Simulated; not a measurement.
## Hypothetical Hf (diamond), frozen-phonon scan

Relaxed hypothetical Hf (diamond):

```
CELL_PARAMETERS angstrom
      0.00000     3.27229     3.27229
      3.27229     0.00000     3.27229
      3.27229     3.27229     0.00000
ATOMIC_POSITIONS crystal
  Hf 0.25000 0.25000 0.25000
  Hf 0.00000 0.00000 0.00000
```

The atoms are displaced by Q × the pattern below (from a DFPT mode at Γ, largest move 1; Q in Å), at fixed cell. It is one choice among 3 degenerate patterns.

```csv
atom,x,y,z
Hf1,0.000,0.000,1.000
Hf2,0.000,0.000,-1.000
```

The numbers are results of PBE (plane waves to 420 eV, PAW, scalar-relativistic), not measurements. k mesh 12×12×12 (Γ-centred), Fermi-Dirac smearing 0.05 eV. The energy includes the smearing's −TS. With partly filled bands, energies and forces of such displacements shift with the k mesh and the smearing. Hf is run without spin polarisation. Hf was placed on the diamond prototype; in this space group it isn't among the measured cells at hand, so it is a hypothetical phase, unless it forms under other conditions; the measured ambient cells at hand have space group No. 194. Hf was relaxed with its symmetry unable to fall. Spin-orbit coupling is left out, though Hf is heavy. ΔE is measured from the undisplaced structure.

```tsv
Q (Å)	ΔE (meV/cell)	−dE/dQ from forces (eV/Å)
-0.100	23.9	0.432
-0.083	17.3	0.358
-0.067	11.8	0.306
-0.050	7.1	0.257
-0.033	3.3	0.191
-0.017	0.9	0.102
0.000	0.0	0.000
0.017	0.9	-0.102
0.033	3.3	-0.191
0.050	7.1	-0.257
0.067	11.8	-0.306
0.083	17.3	-0.358
0.100	23.9	-0.432
```

Read from the data:

The energy at Q = 0.100 Å comes out as 23.9 meV/cell. Space group of the distorted cell: Imma (No. 74), lowered from Fd-3m. Symmetry of the curve: even: the same for both signs. Shape of the curve: a single well with its minimum at or next to zero displacement. Harmonic wavenumber from the curvature (finite differences): 69 cm⁻¹. Wavenumber by perturbation theory (DFPT, on the same k mesh): 69 cm⁻¹. The single well holds for this Γ mode only: away from Γ, DFPT finds imaginary modes, so this diamond structure is dynamically unstable.

The 13 points together took around 4 core-minutes (rough).

(A displaced cell: forces are minus the slopes of the energy, force constants its curvatures, and phonons follow from these.)
